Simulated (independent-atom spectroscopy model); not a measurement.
**X-ray reflectivity of Bi₂Se₃ / NiO / LiNbO₃ / ZnSe / MgO**

Calculated: specular X-ray reflectivity by Parratt recursion with Névot-Croce roughness and Henke factors; no beam divergence or background; θ is the grazing angle of incidence, not 2θ. Photon energy 8047.8 eV; layers from the top.

```tsv
layer	density (g/cm³)	thickness (nm)	roughness of its top (nm)
Bi₂Se₃	6.27	2.38	0.57
NiO	6.46	11.6	0.51
LiNbO₃	4.5	5.71	0.57
ZnSe	4.87	13.7	0.31
MgO	3.58	substrate	0.77
```

| θ (°) | log₁₀ R |
| --- | --- |
| 0.08 | -0.01 |
| 0.11 | -0.02 |
| 0.14 | -0.02 |
| 0.17 | -0.03 |
| 0.2 | -0.04 |
| 0.23 | -0.04 |
| 0.26 | -0.05 |
| 0.29 | -0.08 |
| 0.32 | -0.17 |
| 0.35 | -0.34 |
| 0.38 | -0.55 |
| 0.41 | -1.05 |
| 0.44 | -1.63 |
| 0.47 | -1.96 |
| 0.5 | -2.12 |
| 0.53 | -1.89 |
| 0.56 | -1.82 |
| 0.59 | -1.97 |
| 0.62 | -2.26 |
| 0.65 | -2.49 |
| 0.68 | -2.72 |
| 0.71 | -3.19 |
| 0.74 | -3.34 |
| 0.77 | -2.95 |
| 0.8 | -2.83 |
| 0.83 | -2.90 |
| 0.86 | -2.99 |
| 0.89 | -3.05 |
| 0.92 | -3.18 |
| 0.95 | -3.53 |
| 0.98 | -4.04 |
| 1.01 | -3.91 |
| 1.04 | -3.68 |
| 1.07 | -3.62 |
| 1.1 | -3.58 |
| 1.13 | -3.51 |
| 1.16 | -3.52 |
| 1.19 | -3.67 |
| 1.22 | -3.94 |
| 1.25 | -4.19 |
| 1.28 | -4.26 |
| 1.31 | -4.29 |
| 1.34 | -4.28 |
| 1.37 | -4.14 |
| 1.4 | -4.02 |
| 1.43 | -4.00 |
| 1.46 | -4.09 |
| 1.49 | -4.22 |
| 1.52 | -4.34 |
| 1.55 | -4.48 |
| 1.58 | -4.69 |
| 1.61 | -4.88 |
| 1.64 | -4.81 |
| 1.67 | -4.67 |
| 1.7 | -4.62 |
| 1.73 | -4.63 |
| 1.76 | -4.65 |
| 1.79 | -4.69 |
| 1.82 | -4.80 |
| 1.85 | -5.01 |

The reflectivity stays below one half from 0.35° on. Away from its ends the grid shows 5 minima deeper than 0.02 in log₁₀ R, and log₁₀ R is -5.0 at 1.85°.
